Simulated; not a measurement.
Al3GaN4:
```cif
data_Al3GaN4
_chemical_formula_sum 'Ga1 N4 Al3'
_space_group_name_H-M_alt 'P3m1'
_space_group_IT_number 156
_space_group_name_Hall 'P 3 -2"'
_cell_length_a 3.12493
_cell_length_b 3.12493
_cell_length_c 10.07324
_cell_angle_alpha 90.000
_cell_angle_beta 90.000
_cell_angle_gamma 120.000
loop_
_atom_site_label
_atom_site_type_symbol
_atom_site_symmetry_multiplicity
_atom_site_Wyckoff_symbol
_atom_site_fract_x
_atom_site_fract_y
_atom_site_fract_z
_atom_site_occupancy
Ga1 Ga 1 b 0.33333 0.66667 0.00559 1
N1 N 1 b 0.33333 0.66667 0.20072 1
Al1 Al 1 c 0.66667 0.33333 0.25808 1
N2 N 1 c 0.66667 0.33333 0.44644 1
Al2 Al 1 b 0.33333 0.66667 0.50485 1
N3 N 1 b 0.33333 0.66667 0.69311 1
Al3 Al 1 c 0.66667 0.33333 0.75126 1
N4 N 1 c 0.66667 0.33333 0.93949 1
```

Relaxed at zero pressure with DFT-r²SCAN with PAW potentials.

Question: The volume is lowered by 6 % and shape and atoms relax at that volume. What pressure results, and how do the axes share the change?

Answer: 14.5 GPa; a -1.9 %, b -1.9 %, c -2.2 %; the energy rises by 27 meV/atom.

Question: The gap sampled on the k-mesh is 3.90 eV before. And after?

Answer: 4.38 eV.

Question: Give the new structure.

Answer: 
Space group P3m1 (No. 156); a = b = 3.064 Å, c = 9.849 Å, α = β = 90.00°, γ = 120.00°

| atom | site | symmetry | x | y | z |
|---|---|---|---|---|---|
| Ga | 1b | 3m. | 0.3333 | 0.6667 | 0.0057 |
| N | 1b | 3m. | 0.3333 | 0.6667 | 0.2010 |
| Al | 1c | 3m. | 0.6667 | 0.3333 | 0.2580 |
| N | 1c | 3m. | 0.6667 | 0.3333 | 0.4467 |
| Al | 1b | 3m. | 0.3333 | 0.6667 | 0.5046 |
| N | 1b | 3m. | 0.3333 | 0.6667 | 0.6932 |
| Al | 1c | 3m. | 0.6667 | 0.3333 | 0.7508 |
| N | 1c | 3m. | 0.6667 | 0.3333 | 0.9395 |

The phase is kept; no other phase was compared at this pressure.

The start of the workflow was typed in or built on a structure type; neither database checked (COD, Materials Project) lists it. Whether it is the stable phase at ambient conditions was not checked. The r²SCAN relaxation kept the symmetry of its start; its stability against distortions is not shown here. Spin–orbit coupling is left out wherever it is not named.

Potentials: the earlier of the program's two PAW sets. The files were generated under PBE; for other functionals the program regenerates the frozen cores, and for LDA and PBEsol the local potential too.
